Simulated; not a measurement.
Problem. Li (dhcp (α-La type), space group No. 194) is relaxed with plane-wave PAW r²SCAN. What lattice parameters of the conventional cell result?

Solution. a = 3.091 Å, c = 10.137 Å.

Space group P6_3/mmc (dhcp (α-La type)). The first step of the workflow began from a Materials Project structure, measured or hypothetical; the Crystallography Open Database files this formula in space group No. 194, but the cells were not matched. It is not the phase usual at ambient conditions (space group No. 229). Symmetry was held in the r²SCAN relaxation; whether a distortion lowers the energy is not shown. Axis ratios of metals converge slowly with the k-mesh, so a and c are less sure than the volume.

Potentials: the later of the program's two PAW sets.
